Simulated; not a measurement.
Given:

AlSiCN:
```cif
data_CAlNSi
_chemical_formula_sum 'Al1 N1 Si1 C1'
_space_group_name_H-M_alt 'P 1'
_space_group_IT_number 1
_cell_length_a 5.38370
_cell_length_b 5.38370
_cell_length_c 5.38370
_cell_angle_alpha 33.628
_cell_angle_beta 33.628
_cell_angle_gamma 33.628
loop_
_space_group_symop_operation_xyz
  'x, y, z'
loop_
_atom_site_label
_atom_site_type_symbol
_atom_site_fract_x
_atom_site_fract_y
_atom_site_fract_z
_atom_site_occupancy
Al1 Al 0.99508 0.99508 0.99508 1
N1 N 0.12719 0.12719 0.12719 1
Si1 Si 0.50667 0.50667 0.50667 1
C1 C 0.62109 0.62109 0.62109 1
```

This is the PBEsol-relaxed structure.

Q: All from the unnamed program at the PBEsol level (PAW), unless another level is named. Give the electronic character.

A: metallic (no gap).

Q: Give the formation energy from the elements (no fitted shifts).

A: -0.40 eV/atom.

Q: And the density of states at the Fermi level?

A: 0.03 states/eV per atom (mean over ±0.08 eV).

Space group R3m. The start of the workflow was typed in or built on a structure type; neither database checked (COD, Materials Project) lists it. Its standing as an ambient phase is unchecked. The PBEsol relaxation kept the symmetry of its start; whether a distortion lowers the energy is not shown. A small band overlap can be real or an error of a semilocal functional. The references are the lowest solids computed at this level, not always the standard phases (solids in place of the gases).

Potentials: the later of the program's two PAW sets.
